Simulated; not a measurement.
# CaGa$_{2}$Ni: reading a single point

```xyz
8
Lattice="4.1533 0.0128 -0.0098 2.0604 -5.2371 -0.0033 0.0168 0.0021 -6.9923" Properties=species:S:1:pos:R:3 pbc="T T T"
Ca    2.1145   -0.7036   -1.6761
Ca    4.2212   -4.5470   -5.2863
Ni    2.1211   -2.1657   -5.2467
Ni    4.1420   -2.8875   -1.8043
Ga    2.3002   -3.6582   -3.1700
Ga    4.1211   -1.6841   -6.6093
Ga    4.2078   -1.6720   -3.8860
Ga    2.1439   -3.5951   -0.4937
```

Single point with PBE, no spin polarisation. Cutoff 420 eV, PAW datasets, 5×4×3 Γ-centred k mesh, fermi-dirac filling (width 0.1 eV).

Problem. How is the charge shared?

Solution. Bader charges in e: Ca +1.31, Ga -0.34 to -0.22, Ni -0.73. In the mean Ca gives up most and Ni takes most.

Problem. What do density and ELF say about some of the short contacts?

Solution. Ni–Ga at 2.41 Å: least valence density 0.39 e/Å³ and ELF 0.35 there. Ga–Ga at 2.68 Å: least valence density 0.27 e/Å³ and ELF 0.44 there. Ca–Ni at 2.86 Å: least valence density 0.15 e/Å³ and ELF 0.11 there. Both are smooth PAW fields, read partly inside the augmentation spheres.

Problem. Is the cell too large or too small?

Solution. The pressure is -2.0 GPa (compression positive), so with the atoms held at these fractions the cell would first shrink; the forces are large, so a full relaxation may end otherwise. The principal stresses -2.5, -2.1, -1.3 GPa differ, so its shape would change too.

Problem. Is there a gap?

Solution. It is a metal, with about 3.7 states/eV a cell as the mean within 0.25 eV of the Fermi level, mostly Ga p (53 %) and Ni d (24 %).

Problem. Is it stable against the elements?

Solution. -0.47 eV an atom against the elements' usual phases (free molecules for gases, crystals otherwise, with no correction for O₂ or N₂), so it is bound against them; other compounds may still compete. Relaxing would lower it.

Problem. Which atom feels the largest force, and which way?

Solution. The largest is on Ga5: 0.85 eV/Å, components (-0.80, 0.30, -0.04). It makes 129° with the line to a nearest neighbour, Ni4 at 2.42 Å.

Origin: a strained cell with displaced atoms, so it need not be a known compound. Caveats: no spin polarisation, so a magnetic state may lie lower; the k mesh is coarse if the cell is a metal.

The run behind this (8 atoms in its input) took 69 s of wall time on 2 threads (processor not recorded). The program was a development build.
